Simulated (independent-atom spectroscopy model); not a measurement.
## K₆InP₃: microprobe k-ratios

Material: K₆InP₃, density 2.24 g/cm³ (from a DFT-relaxed cell). k-ratios are calculated against notional pure-element standards by Monte Carlo with 8000 tracks; absorption is included, secondary fluorescence is not, and H to Be give no line.

Input settings:

```yaml
task: "epma"
elements: ["K", "In", "P"]
counts: [6, 1, 3]
density: 2.24   # g/cm^3
beam_energy: 15.0   # keV
take_off_angle: 40   # deg
```

Beam 15 keV at normal incidence, take-off angle 40°.

```csv
line,mass share (%),k-ratio,k / mass fraction,escaping fraction,mean depth (nm)
K Kα,53.0,0.525,0.99,0.91,710
In Lα,26.0,0.224,0.86,0.91,710
P Kα,21.0,0.195,0.93,0.81,770
```

Run: 0.77 s of CPU time on 1 thread of Intel(R) Xeon(R) Processor @ 2.60GHz (shared host), peak memory 0.87 GiB. The time includes the standards where they had not yet been cached.
